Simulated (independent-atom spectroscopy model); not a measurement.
Line intensities are computed for a thin foil, without absorption or detector efficiency. Only a fixed set of main lines is modelled (Kα, Kβ; from Sc Lℓ, Lη, Lα, Lβ1-4,6,15, Lγ1-3; from Gd Mα and Mβ, which are rough), and Siegbahn partners within 80 eV are merged at their weighted mean. Lines under 0.5 % are left out. Conditions: 100 keV beam, spectrum up to 20 keV.

Question: Every element of the compound shows at least one peak. Which elements are present, and in what ratio?

```csv
energy (keV),relative intensity
1.487,100.0
1.554,1.3
1.773,50.2
1.834,15.8
7.387,1.2
8.391,25.6
9.525,1.7
9.672,11.3
9.819,2.1
9.960,4.5
11.285,2.1
11.646,0.96
```

In this model the signal per atom, relative to the largest, is 0.498 for the peak at 1.487, 1.00 for the peak at 1.773.

Answer: Al₄W. Assignments: 1.487 Al Kα1,2, 1.554 Al Kβ1,3, 1.773 W Mα1,2, 1.834 W Mβ, 7.387 W Lℓ, 8.391 W Lα1,2, 9.525 W Lβ4, 9.672 W Lβ1, 9.819 W Lβ3, 9.960 W Lβ2,15, 11.285 W Lγ1, 11.646 W Lγ2,3. Intensity over signal per atom gives Al 100.0/0.498 ≈ 200, W 50.2/1.00 ≈ 50, in the ratio 4 : 1.
